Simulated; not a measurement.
ScRu:
```
ScRu
1.0
    3.16667     0.00000     0.00000
    0.00000     3.16667     0.00000
    0.00000     0.00000     3.16667
Sc Ru
1 1
Direct
  0.50000   0.50000   0.50000
  0.00000   0.00000   0.00000
```

Relaxed with PBEsol. Special points in fractions of this cell's reciprocal vectors: Γ (0.000, 0.000, 0.000); X (0.000, 0.500, 0.000); M (0.500, 0.500, 0.000); R (0.500, 0.500, 0.500).

Problem. List the band energies nearest the Fermi level at these points for PBEsol with spin–orbit coupling in a plane-wave PAW code.

Solution. In eV from the Fermi level; about four levels below and three above (degenerate sets whole), none deeper than 8.9 eV; points with the same levels are listed once.

```json
[
 {"k": "Γ", "below": "-0.40 -0.40 -0.40 -0.40 -0.22 -0.22", "above": "3.26 3.26 3.26 3.26"},
 {"k": "X", "below": "-0.77 -0.77 -0.64 -0.64", "above": "0.32 0.32 0.97 0.97"},
 {"k": "M", "below": "-1.81 -1.81 -1.72 -1.72", "above": "1.20 1.20 2.09 2.09"},
 {"k": "R", "below": "-2.04 -2.04 -0.12 -0.12", "above": "0.12 0.12 0.12 0.12"}
]
```

Space group Pm-3m (CsCl type). The workflow started from an entry of the Crystallography Open Database (COD). Whether it is the stable phase at ambient conditions was not checked. Symmetry was held in the PBEsol relaxation; of distortions, only those at the zone centre were tested. The run is not spin-polarised.

Potentials: the later of the program's two PAW sets.
